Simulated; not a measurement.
Problem. Monolayer SnH$_{2}$ (1T, P-3m1 in the vacuum cell, 3 atoms) is relaxed with r²SCAN+D4 in a plane-wave PAW code. What in-plane lattice and thickness result?

Solution. a = 3.574 Å; 1.63 Å between the outermost nuclei.

Electronic character: metallic. Work function: 3.50 eV. Gap with spin–orbit coupling: none.

The layer was typed in or built on a layer type; whether it exists free-standing was not checked. The cell was relaxed with r²SCAN+D4 under the symmetry of its start; its stability against distortions is not shown here. Spin–orbit coupling is left out wherever it is not named.

Potentials: the later of the program's two PAW sets.
